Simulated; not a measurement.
A run. Input:

Input:
```yaml
crystal:
  lattice:
    - [-1.8930332197, 1.8930332197, 4.0525862152]
    - [1.8930332197, -1.8930332197, 4.0525862152]
    - [1.8930332197, 1.8930332197, -4.0525862152]
  atoms:
    - { symbol: Ga, position: [0.75, 0.25, 0.5] }
    - { symbol: Ga, position: [0.25, 0.75, 0.5] }
    - { symbol: Ga, position: [0.5, 0.5, 0.0] }
    - { symbol: Tc, position: [0.0, 0.0, 0.0] }
kpoints:
  mp_grid: { grid: [15, 15, 15] }
hamiltonian:
  xc: r2scan
  pseudopotentials: { kind: paw }
scf:
  occupations: { method: gaussian, width: 0.1 }
relax:
  f_tol: 0.01
  max_steps: 60
  cell: { stress_tol: 0.015 }
output: { eigenvalues: true }
```

Output (shortened):

```
Pseudopotential: Ga, paw, valence charge 13
Pseudopotential: Tc, paw, valence charge 15
Functional definition: r2SCAN
Crystal: 4 atoms, lattice volume = 58.091 Å³
Basis set: ecut = 500 eV, 1451 PW (Γ), exchange–correlation on 144×144×144 points (64 copies of the dense FFT grid, shifted against one another)
Bands: 33, of which v1, the nominal top of the filled ones, is band 27 counted from 1 (26 counted from 0)
Symmetry: 16 space group operations
Space group: I4/mmm (ITA 139), of the structure as read, at distance tolerance 3.9e-5 Å
k-points: 288 of 3375
SCF iter   1: F=—  HF=-16781.308363 eV  |F-HF|=—  |Δ(HF+E_count)|=         —  Δρ=6.53e-2  dr2=4.71e0  dr2_τ=3.50e-1  ethr=3.10e-3  ⟨swp⟩=5.1  Hψ=33410  notcnv=0  defer=2
preconditioner: auto → Kerker (q_TF=auto, 2.695 Å⁻¹)
SCF iter   2: F=—  HF=-16780.679973 eV  |F-HF|=—  |Δ(HF+E_count)|=   6.28e-1  Δρ=3.42e-2  dr2=5.29e-1  dr2_τ=3.06e-1  ethr=3.10e-3  ⟨swp⟩=2.0  Hψ=14087  notcnv=0  defer=371
SCF iter   3: F=—  HF=-16780.671532 eV  |F-HF|=—  |Δ(HF+E_count)|=   8.44e-3  Δρ=1.75e-2  dr2=2.60e-1  dr2_τ=2.63e-2  ethr=9.79e-4  ⟨swp⟩=3.0  Hψ=18921  notcnv=0  defer=369
SCF iter   4: F=—  HF=-16780.653126 eV  |F-HF|=—  |Δ(HF+E_count)|=   1.84e-2  Δρ=5.40e-3  dr2=1.03e-2  dr2_τ=1.77e-3  ethr=4.82e-4  ⟨swp⟩=2.0  Hψ=16862  notcnv=0  defer=369
SCF iter   5: F=—  HF=-16780.652045 eV  |F-HF|=—  |Δ(HF+E_count)|=   1.08e-3  Δρ=2.65e-3  dr2=2.47e-3  dr2_τ=1.41e-4  ethr=1.92e-5  ⟨swp⟩=2.0  Hψ=14662  notcnv=0  defer=361
SCF iter   6: F=—  HF=-16780.653229 eV  |F-HF|=—  |Δ(HF+E_count)|=   1.18e-3  Δρ=5.41e-4  dr2=2.29e-4  dr2_τ=5.47e-6  ethr=4.57e-6  ⟨swp⟩=2.2  Hψ=14963  notcnv=0  defer=361
SCF iter   7: F=—  HF=-16780.653369 eV  |F-HF|=—  |Δ(HF+E_count)|=   1.40e-4  Δρ=2.27e-4  dr2=2.52e-5  dr2_τ=1.68e-6  ethr=4.24e-7  ⟨swp⟩=2.0  Hψ=11547  notcnv=0  defer=361
SCF iter   8: F=—  HF=-16780.653394 eV  |F-HF|=—  |Δ(HF+E_count)|=   2.51e-5  Δρ=9.21e-5  dr2=4.20e-6  dr2_τ=3.95e-7  ethr=4.66e-8  ⟨swp⟩=2.0  Hψ=16072  notcnv=0  defer=361
SCF iter  10: F=-16780.653394 eV  HF=-16780.653394 eV  |F-HF|=1.39e-7  |Δ(HF+E_count)|=   2.01e-7  Δρ=1.38e-5  dr2=7.04e-8  dr2_τ=3.40e-9  ethr=1.85e-10  ⟨swp⟩=7.9  Hψ=50502  notcnv=0
SCF 1 converged in 10 iterations: F = -16780.653394 eV  dr2 = 7.04e-8
relax step   1: F+E_penalty+E_count = -16780.65339420 eV  Δ(F+E_penalty+E_count) = +0.000e0 eV  max|allowed force component| = 1.561e-17 eV/Å  Δτ_max = 0.0000 Å  P = +0.010 GPa  Ω = 58.091 Å³  (10 SCF iters, dr2 threshold 1.00e-7 eV, accepted)
Crystal: 4 atoms, lattice volume = 58.095 Å³
iter 1 solved again at ethr=4.09e-10 eV; its pass at ethr=3.10e-3 eV (dr2=2.21e-7 eV) is discarded
SCF iter   1: F=—  HF=-16780.653392 eV  |F-HF|=—  |Δ(HF+E_count)|=         —  Δρ=3.03e-5  dr2=2.80e-7  dr2_τ=3.48e-6  ethr=4.09e-10  ⟨swp⟩=3.0  Hψ=44225  notcnv=0
preconditioner: auto → Kerker (q_TF=auto, 2.695 Å⁻¹)
SCF iter   2: F=—  HF=-16780.653394 eV  |F-HF|=—  |Δ(HF+E_count)|=   2.26e-6  Δρ=1.54e-5  dr2=6.76e-8  dr2_τ=1.62e-8  ethr=4.09e-10  ⟨swp⟩=2.0  Hψ=17359  notcnv=0
SCF iter   3: F=—  HF=-16780.653394 eV  |F-HF|=—  |Δ(HF+E_count)|=   7.92e-8  Δρ=7.74e-6  dr2=2.87e-8  dr2_τ=7.97e-9  ethr=1.25e-10  ⟨swp⟩=2.7  Hψ=16300  notcnv=0
SCF iter   4: F=—  HF=-16780.653394 eV  |F-HF|=—  |Δ(HF+E_count)|=   2.03e-8  Δρ=3.11e-6  dr2=4.99e-9  dr2_τ=8.27e-10  ethr=5.32e-11  ⟨swp⟩=2.9  Hψ=17131  notcnv=0
SCF iter   5: F=-16780.653394 eV  HF=-16780.653394 eV  |F-HF|=1.32e-9  |Δ(HF+E_count)|=   6.90e-9  Δρ=1.57e-6  dr2=9.70e-10  dr2_τ=1.52e-11  ethr=3.16e-12  ⟨swp⟩=4.0  Hψ=34047  notcnv=0
SCF 2 converged in 5 iterations: F = -16780.653394 eV  dr2 = 9.70e-10
relax step   2: F+E_penalty+E_count = -16780.65339426 eV  Δ(F+E_penalty+E_count) = -6.260e-8 eV  max|allowed force component| = 2.429e-17 eV/Å  Δτ_max = 0.0000 Å  P =  0.000 GPa  Ω = 58.095 Å³  energy of the carried Pulay correction = -1.929e-6 eV  (5 SCF …
Crystal: 4 atoms, lattice volume = 58.095 Å³
iter 1 solved again at ethr=3.29e-9 eV; its pass at ethr=3.10e-3 eV (dr2=1.78e-6 eV) is discarded
SCF iter   1: F=—  HF=-16780.653396 eV  |F-HF|=—  |Δ(HF+E_count)|=         —  Δρ=1.65e-6  dr2=9.88e-10  dr2_τ=8.68e-11  ethr=3.29e-9  ⟨swp⟩=4.0  Hψ=64761  notcnv=0
preconditioner: auto → Kerker (q_TF=auto, 2.695 Å⁻¹)
SCF iter   2: F=—  HF=-16780.653396 eV  |F-HF|=—  |Δ(HF+E_count)|=   1.91e-9  Δρ=1.12e-6  dr2=5.61e-10  dr2_τ=1.26e-11  ethr=1.83e-12  ⟨swp⟩=2.7  Hψ=18505  notcnv=0
SCF iter   3: F=—  HF=-16780.653396 eV  |F-HF|=—  |Δ(HF+E_count)|=  9.50e-10  Δρ=6.27e-7  dr2=1.94e-10  dr2_τ=1.25e-11  ethr=1.04e-12  ⟨swp⟩=2.0  Hψ=16058  notcnv=0
SCF iter   4: F=—  HF=-16780.653396 eV  |F-HF|=—  |Δ(HF+E_count)|=  9.46e-11  Δρ=2.08e-7  dr2=1.43e-11  dr2_τ=6.85e-12  ethr=1.00e-12  ⟨swp⟩=2.0  Hψ=15693  notcnv=0
SCF iter   5: F=—  HF=-16780.653396 eV  |F-HF|=—  |Δ(HF+E_count)|=  2.18e-11  Δρ=9.97e-8  dr2=7.51e-12  dr2_τ=2.28e-12  ethr=1.00e-12  ⟨swp⟩=5.0  Hψ=41420  notcnv=0
SCF iter   6: F=-16780.653396 eV  HF=-16780.653396 eV  |F-HF|=3.64e-12  |Δ(HF+E_count)|=  3.64e-12  Δρ=3.14e-8  dr2=5.11e-13  dr2_τ=2.45e-13  ethr=1.00e-12  ⟨swp⟩=4.0  Hψ=40431  notcnv=0
SCF 3 converged in 6 iterations: F = -16780.653396 eV  dr2 = 5.11e-13
relax step   3: F+E_penalty+E_count = -16780.65339551 eV  Δ(F+E_penalty+E_count) = -1.249e-6 eV  max|allowed force component| = 6.939e-18 eV/Å  Δτ_max = 0.0000 Å  P =  0.000 GPa  Ω = 58.095 Å³  stress off target by 1.05e-3 GPa  SCF on the basis re-selected at …
basis re-selected at this cell: Δ(F+E_penalty+E_count) = -1.249e-6 eV, ΔP = +0.000 GPa vs the last step
the relaxation is at rest under the 16 symmetry operations that the run kept from its start: a minimum is not shown …
SCF converged after 6 iterations
Stability not checked: this state was not tested for a lower state beside it, because too few of the mixer's solves of this state at the end of the SCF gave a …
Free energy (F): -16780.653396 eV
Harris-Foulkes:  -16780.653396 eV  (|F-HF|=3.64e-12)
Internal energy: -16780.641124 eV  (E = F + TS)
E sigma→0 (E₀):  -16780.647260 eV
Entropy (-TS):   -0.012272 eV (-3.068 meV/atom)
Fermi energy:    15.965675 eV
--- Per-component energies (eV) ---
  E_band       = -68.477049
  E_kinetic    = 976.745490
  E_local      = -5994.034549  (includes V_loc(G=0)·N_el)
  E_nonlocal   = 1564.180998
  E_hartree    = 2629.355023
  E_xc         = -423.997835
  E_vxc        = -514.893790  (∫ρ·V_xc dr)
  E_paw        = -9305.216639  (= ΣΔE_a)
  E_vpaw       = -1391.653926  (= ΣTr[D̂ρ^β])
  E_aug_tail   = -0.000153  (compensation charges beyond the density's cutoff)
  E_vtau       = 32.468840  (kinetic-family band-sum trace: ∫τ·v_τ [+ j·A + Jᵃ·Aᵃ] dr)
  E_ewald      = -6225.470707
  E_core_change = -2.202751  (= ΣΔE_core)
  E_smearing   = -0.012272  (= −TS)
  E_closure    =  0.000000  (closes the sum)
  Σ components = -16780.653396   (vs F -16780.653396, Δ=0.00e0)
  [band-id]    e_kinetic+e_local+e_nonlocal+2·e_hartree+e_vxc+e_vpaw+e_augmentation_tail+e_vtau = -68.477044   (vs E_band -68.477049, Δ=4.31e-6)
--- Forces (eV/Å), atoms counted from 1 ---
  atom   1  Ga     0.00000000     0.00000000     0.00000000
  atom   2  Ga     0.00000000     0.00000000     0.00000000
  atom   3  Ga     0.00000000     0.00000000     0.00000000
  atom   4  Tc     0.00000000     0.00000000     0.00000000
  max |Σ_I F_I| component: 0.0 eV/Å
--- Stress (GPa, compression-positive) ---
        0.000371       0.000000       0.000000
        0.000000       0.000371       0.000000
        0.000000       0.000000      -0.001051
  P = ⅓ Tr σ = -0.0001 GPa (-0.001 kbar)
--- Band table (eV; the first three rows and the last of 288) ---
  k-point 0: bands = ["-52.5901", "-24.0494", "-23.9270", "-23.9270", "-0.4661", "-0.3376", "-0.3258", "-0.1548", "-0.1548", "-0.1400", "-0.1400", "-0.0135", "0.0083", "0.0282", "0.1304", "0.1623", "0.1660", "0.1660", "0.3191", "2.7813", "11.2066", "12.3419", …
  k-point 1: bands = ["-52.5900", "-24.0493", "-23.9285", "-23.9281", "-0.4526", "-0.3269", "-0.3154", "-0.1557", "-0.1535", "-0.1471", "-0.1341", "-0.0052", "0.0113", "0.0325", "0.1222", "0.1555", "0.1555", "0.1655", "0.3031", "2.8862", "11.2795", "11.8525", …
  k-point 2: bands = ["-52.5898", "-24.0489", "-23.9324", "-23.9313", "-0.4197", "-0.2938", "-0.2874", "-0.1643", "-0.1590", "-0.1489", "-0.1177", "0.0177", "0.0183", "0.0423", "0.1016", "0.1267", "0.1372", "0.1501", "0.2701", "3.2000", "11.3920", "11.4378", …
  k-point 287: bands = ["-52.5900", "-24.0536", "-23.9286", "-23.9272", "-0.4365", "-0.4299", "-0.3785", "-0.3784", "-0.1896", "-0.1786", "-0.0081", "-0.0021", "0.0744", "0.0789", "0.1429", "0.1890", "0.1891", "0.2696", "0.3090", "4.8942", "5.9619", …
--- Relaxed structure (2 steps of the walk, 2 accepted, 1 SCFs on fresh bases) ---
  F+E_penalty+E_count = -16780.65339551 eV   max|allowed force component| = 6.939e-18 eV/Å   (the final SCF, on the basis selected at the relaxed cell)
  cell:  # Å, volume = 58.0946 Å³
    - [-1.893265374213728, 1.893265374213728, 4.0518418995693155]
    - [1.893265374213728, -1.893265374213728, 4.0518418995693155]
    - [1.893265374213728, 1.893265374213728, -4.0518418995693155]
  atoms:
    - { symbol: Ga, position: [0.75, 0.24999999999999997, 0.49999999999999994] }
    - { symbol: Ga, position: [0.24999999999999997, 0.75, 0.49999999999999994] }
    - { symbol: Ga, position: [0.5, 0.5, 0.0] }
    - { symbol: Tc, position: [0.0, 0.0, 0.0] }
```

Cost: roughly 4 core-minutes on shared cores.

The workflow started from a Materials Project entry (that database holds measured and hypothetical structures alike); the Crystallography Open Database copy checked does not list it. The structure is of the Al₃Ti (D0₂₂) type: Ga and Tc in order on a face-centred cubic lattice that is stretched along c, so it stays tetragonal even with both taken as one species. Whether it is the stable phase at ambient conditions was not checked. Symmetry was held in the r²SCAN relaxation; whether a distortion lowers the energy is not shown. The run is not spin-polarised. Scalar-relativistic: spin–orbit coupling is off unless named, which matters more the heavier the elements.

Potentials: the later of the program's two PAW sets.

The program is a plane-wave DFT code.
